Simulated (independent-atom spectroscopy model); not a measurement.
## Neutron scattering length density of CeRh₂

Material: CeRh₂, density 10.599 g/cm³ (from a DFT-relaxed cell). Calculated from tabulated bound coherent scattering lengths (real part) and cross sections, with absorption scaled as 1/v; nuclear scattering only. The compound holds a resonant absorber, so the scattering length and the 1/v rule are uncertain.

Wavelength 1.798 Å.

| Property | Result |
| --- | --- |
| Scattering length density | 3.07 × 10⁻⁶ Å⁻² |
| Absorption coefficient | 5.35 cm⁻¹ |
| Incoherent coefficient | 0.0111 cm⁻¹ |
| N × coherent cross section (no crystal structure) | 0.214 cm⁻¹ |
| 1/e length, absorption and incoherent | 1.86 mm |
| X-ray scattering length density at Cu Kα (rₑNΣf₁, Henke) | 76.1 × 10⁻⁶ Å⁻² |
